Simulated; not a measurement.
## BiBrO: relaxation

Launch command:

```bash
dft run input.yaml --threads 2 --pin off --max-ram 3584MiB --backend cpu --events-out ev --progress --plain --runs-dir out
```

The input file (plane waves):

```yaml
crystal:
  lattice:
    - [3.99746648, 0.00376804, 0.02151936]
    - [0.00376804, 4.00919299, -0.01693896]
    - [0.04438792, -0.03493946, 8.32486441]
  atoms:
    - { symbol: O, position: [0.001547, 0.984197, 0.00623] }
    - { symbol: O, position: [0.51133, 0.514807, 0.997888] }
    - { symbol: Br, position: [0.005361, 0.490268, 0.649888] }
    - { symbol: Br, position: [0.486109, 0.002986, 0.359366] }
    - { symbol: Bi, position: [0.015979, 0.492302, 0.144555] }
    - { symbol: Bi, position: [0.499744, 0.985467, 0.851887] }
kpoints:
  mp_grid: { grid: [5, 5, 2], shift: [0.5, 0.0, 0.5] }
magnetization:
  noncollinear: true
  spin_orbit: true
scf:
  occupations: { method: fermi_dirac }
  lower_state_search: "off"
hamiltonian:
  pseudopotentials: { kind: paw_fr }
  xc: pbe
basis:
  ecutwfc: 420
  fft_grid_basis: typed
relax:
  max_steps: 80
  cell: { p_target: 0.0 }
output:
  forces: true
  stress: true
  eigenvalues: true
  populations: true
  elf: true
  write_potential: true
  volumetric_format: npy
  dos:
    e_range: [-12, 8]
    de: 0.05
    projected: { site_lists: { Bi: [Bi], Br: [Br], O: [O] } }
    method: { smearing: { sigma: 0.1, scheme: gaussian } }
  bader: false
checkpoint:
  read: saved_state
```

Origin of the cell: a known structure type with other elements, at an estimated volume, so it need not be a known compound.

The smearing width isn't typed, so it takes its default of 0.1 eV.

The saved state is a converged single point of the same cell.

Output (shortened):

```
SCF iter   1: F=—  HF=-31579.481686 eV  Δρ=1.64e-3  dr2=1.20e-3  dr2_m=0.00e0 (ungated)  |M|=0.00e0 ∫|m|=0.00e0 μB
SCF iter   2: F=—  HF=-31579.485800 eV  Δρ=1.14e-3  dr2=2.48e-4  dr2_m=0.00e0 (ungated)  |M|=0.00e0 ∫|m|=0.00e0 μB
SCF iter   3: F=—  HF=-31579.489166 eV  Δρ=5.36e-4  dr2=6.37e-5  dr2_m=0.00e0 (ungated)  |M|=0.00e0 ∫|m|=0.00e0 μB
SCF iter   4: F=—  HF=-31579.490162 eV  Δρ=1.15e-4  dr2=5.11e-6  dr2_m=0.00e0 (ungated)  |M|=0.00e0 ∫|m|=0.00e0 μB
SCF iter   5: F=—  HF=-31579.490202 eV  Δρ=2.60e-5  dr2=4.22e-7  dr2_m=0.00e0 (ungated)  |M|=0.00e0 ∫|m|=0.00e0 μB
SCF iter   6: F=-31579.490204 eV  HF=-31579.490204 eV  Δρ=8.82e-6  dr2=9.29e-8  dr2_m=0.00e0 (ungated)  |M|=0.00e0 ∫|m|=0.00e0 μB
relax step   1: F+E_penalty+E_count = -31579.490204 eV  Δ(F+E_penalty+E_count) = +0.000e0 eV  max|allowed force component| = 1.098e0 eV/Å  Δτ_max = 0.0000 Å  P = -0.157 GPa  Ω = 133.413 Å³  ( […]
relax step   2: F+E_penalty+E_count = -31579.501888 eV  Δ(F+E_penalty+E_count) = -1.168e-2 eV  max|allowed force component| = 1.165e0 eV/Å  Δτ_max = 0.1678 Å  P = +0.255 GPa  Ω = 129.904 Å³ […]
relax step   3: F+E_penalty+E_count = -31579.685057 eV  Δ(F+E_penalty+E_count) = -1.832e-1 eV  max|allowed force component| = 1.108e-1 eV/Å  Δτ_max = 0.1165 Å  P = -0.177 GPa  Ω = 134.850 Å³ […]
relax step   4: F+E_penalty+E_count = -31579.702702 eV  Δ(F+E_penalty+E_count) = -1.765e-2 eV  max|allowed force component| = 1.543e-1 eV/Å  Δτ_max = 0.0506 Å  P = +0.319 GPa  Ω = 136.681 Å³ […]
relax step   5: F+E_penalty+E_count = -31579.705599 eV  Δ(F+E_penalty+E_count) = -2.897e-3 eV  max|allowed force component| = 4.958e-2 eV/Å  Δτ_max = 0.0498 Å  P = +0.117 GPa  Ω = 138.913 Å³ […]
relax step   6: F+E_penalty+E_count = -31579.707212 eV  Δ(F+E_penalty+E_count) = -1.613e-3 eV  max|allowed force component| = 4.726e-3 eV/Å  Δτ_max = 0.0458 Å  P = -0.005 GPa  Ω = 139.028 Å³ […]
relax step   7: F+E_penalty+E_count = -31579.722158 eV  Δ(F+E_penalty+E_count) = -1.495e-2 eV  max|allowed force component| = 4.815e-3 eV/Å  Δτ_max = 0.0000 Å  P = +0.139 GPa  Ω = 139.028 Å³  stress off target by 3.46e-1 GPa […]
relax step   8: F+E_penalty+E_count = -31579.723227 eV  Δ(F+E_penalty+E_count) = -1.069e-3 eV  max|allowed force component| = 7.685e-3 eV/Å  Δτ_max = 0.0322 Å  P = +0.065 GPa  Ω = 140.987 Å³ […]
relax step   9: F+E_penalty+E_count = -31579.720835 eV  Δ(F+E_penalty+E_count) = +2.392e-3 eV  max|allowed force component| = 2.158e-2 eV/Å  Δτ_max = 0.0541 Å  P = +0.105 GPa  Ω = 143.621 Å³ […]
relax step  10: F+E_penalty+E_count = -31579.720681 eV  Δ(F+E_penalty+E_count) = +1.541e-4 eV  max|allowed force component| = 5.445e-3 eV/Å  Δτ_max = 0.0047 Å  P = -0.014 GPa  Ω = 143.846 Å³ […]
relax step  11: F+E_penalty+E_count = -31579.728957 eV  Δ(F+E_penalty+E_count) = -8.276e-3 eV  max|allowed force component| = 5.693e-3 eV/Å  Δτ_max = 0.0000 Å  P = +0.004 GPa  Ω = 143.846 Å³  stress off target by 6.99e-2 GPa […]
relax step  12: F+E_penalty+E_count = -31579.728360 eV  Δ(F+E_penalty+E_count) = +5.975e-4 eV  max|allowed force component| = 2.158e-3 eV/Å  Δτ_max = 0.0166 Å  P = +0.014 GPa  Ω = 144.737 Å³ […]
relax step  13: F+E_penalty+E_count = -31579.726780 eV  Δ(F+E_penalty+E_count) = +1.579e-3 eV  max|allowed force component| = 1.486e-2 eV/Å  Δτ_max = 0.0231 Å  P = -0.013 GPa  Ω = 146.120 Å³ […]
relax step  14: F+E_penalty+E_count = -31579.726853 eV  Δ(F+E_penalty+E_count) = -7.279e-5 eV  max|allowed force component| = 1.011e-2 eV/Å  Δτ_max = 0.0012 Å  P = -0.004 GPa  Ω = 146.077 Å³ […]
relax step  15: F+E_penalty+E_count = -31579.726875 eV  Δ(F+E_penalty+E_count) = -2.261e-5 eV  max|allowed force component| = 1.896e-4 eV/Å  Δτ_max = 0.0010 Å  P = -0.001 GPa  Ω = 146.067 Å³ […]
relax step  16: F+E_penalty+E_count = -31579.730017 eV  Δ(F+E_penalty+E_count) = -3.142e-3 eV  max|allowed force component| = 7.398e-4 eV/Å  Δτ_max = 0.0000 Å  P = +0.004 GPa  Ω = 146.067 Å³  stress off target by 3.01e-2 GPa […]
SCF 16 converged in 6 iterations: F = -31579.730017 eV  dr2 = 2.00e-11
basis re-selected at this cell: Δ(F+E_penalty+E_count) = -3.142e-3 eV, ΔP = +0.004 GPa vs the last step (what re-selecting the basis moved, of the pressure what is left beyond the Pulay corre […]
SCF converged after 6 iterations
Magnetization: |M| = 0.0000 μB,  M = (+0.0000, +0.0000, +0.0000) μB
Absolute magnetization: 0.0000 μB (∫|m|)
  site 0: m = (+0.0000, +0.0000, +0.0000) μB, |m| = 0.0000 μB  (R = 0.97 Å)
  site 1: m = (+0.0000, +0.0000, +0.0000) μB, |m| = 0.0000 μB  (R = 0.97 Å)
  site 2: m = (+0.0000, +0.0000, +0.0000) μB, |m| = 0.0000 μB  (R = 1.33 Å)
  site 3: m = (+0.0000, +0.0000, +0.0000) μB, |m| = 0.0000 μB  (R = 1.33 Å)
  site 4: m = (+0.0000, +0.0000, +0.0000) μB, |m| = 0.0000 μB  (R = 0.97 Å)
  site 5: m = (+0.0000, +0.0000, +0.0000) μB, |m| = 0.0000 μB  (R = 0.97 Å)
Free energy (F): -31579.730017 eV
Harris-Foulkes:  -31579.730017 eV  (|F-HF|=1.82e-11)
Internal energy: -31579.730008 eV  (E = F + TS)
E sigma→0 (E₀):  -31579.730013 eV
Entropy (-TS):   -0.000009 eV (-0.002 meV/atom)
Fermi energy:    6.441188 eV
--- Per-component energies (eV) ---
  E_band       = -341.173637
  E_kinetic    = 1217.654367
  E_local      = -7214.081120  (includes V_loc(G=0)·N_el)
  E_nonlocal   = 1365.753909
  E_hartree    = 2821.389684
  E_xc         = -980.800084
  E_vxc        = -685.137395  (∫ρ·V_xc dr)
  E_paw        = -26220.385589  (= ΣΔE_a)
  E_vpaw       = -668.146907  (= ΣTr[D̂ρ^β])
  E_aug_tail   = 0.004033  (compensation charges beyond the density's cutoff)
  E_ewald      = -2569.265207
  E_smearing   = -0.000009  (= −TS)
  Σ components = -31579.730017   (vs F -31579.730017, Δ=0.00e0)
--- Forces (eV/Å), atoms counted from 1 ---
  atom   1  O      0.000090    -0.000008    -0.000259
  atom   2  O     -0.000086    -0.000090     0.000254
  atom   3  Br    -0.000009    -0.000023     0.000237
  atom   4  Br     0.000058    -0.000028    -0.000270
  atom   5  Bi     0.000003    -0.000008    -0.000702
  atom   6  Bi    -0.000055     0.000157     0.000740
  max |Σ_I F_I| component: 2.50e-7 eV/Å
--- Stress (GPa, compression-positive) ---
       -0.010210       0.000014      -0.000628
        0.000014      -0.008620      -0.000026
       -0.000628      -0.000026       0.030105
  P = ⅓ Tr σ = 0.0038 GPa (0.038 kbar)
--- Relaxed structure (13 steps of the walk, 13 accepted, 3 SCFs on fresh bases) ---
  F+E_penalty+E_count = -31579.730017 eV   max|allowed force component| = 7.398e-4 eV/Å   (the final SCF, on the basis selected at the relaxed cell)
  cell:  # Å, volume = 146.0667 Å³
    - [3.951967, 3.477e-6, 0.002569]
    - [-3.228e-6, 3.955336, -0.001365]
    - [-0.001073, 0.002178, 9.344464]
  atoms:
    - { symbol: O, position: [0.003340, 0.995003, 0.001624] }
    - { symbol: O, position: [0.503351, 0.495008, 1.001647] }
    - { symbol: Br, position: [0.003700, 0.494952, 0.692993] }
    - { symbol: Br, position: [0.502971, -0.004910, 0.310279] }
    - { symbol: Bi, position: [0.003168, 0.495036, 0.137980] }
    - { symbol: Bi, position: [0.503540, 0.994937, 0.865291] }
--- Löwdin populations: 6 sites ---
  site symbol       q [e]
     0      O      6.7662
     1      O      6.7662
     2     Br      7.3642
     3     Br      7.3642
     4     Bi     13.7644
     5     Bi     13.7644
  spilling = 0.003756 (of n_electrons = 56.000000)
```

Before:

Space group P1 (No. 1); the run's cell has a = 3.998 Å, b = 4.009 Å, c = 8.325 Å, α = 90.48°, β = 89.39°, γ = 89.89°. Shortest distances: Bi–O 2.25 Å, O–O 2.72 Å, Bi–Br 3.27 Å, Br–O 3.49 Å.

After:

Space group P4/nmm (No. 129); the run's cell has a = 3.952 Å, b = 3.955 Å, c = 9.344 Å, α = 90.01°, β = 89.97°, γ = 90.00°. Shortest distances: Bi–O 2.35 Å, O–O 2.80 Å, Bi–Br 3.23 Å, Br–O 3.50 Å.

| Item | Value |
| --- | --- |
| Free energy lowered by | 40.0 meV/atom |
| Volume change | 9.48 % |
| Final pressure | 0.00 GPa |
| Relaxation steps listed | 16 |
| Gap on the mesh | 2.38 eV |

Time: 12 min on 2 threads of Arm Neoverse V1 (shared host), peak memory 0.97 GiB, from a saved density.
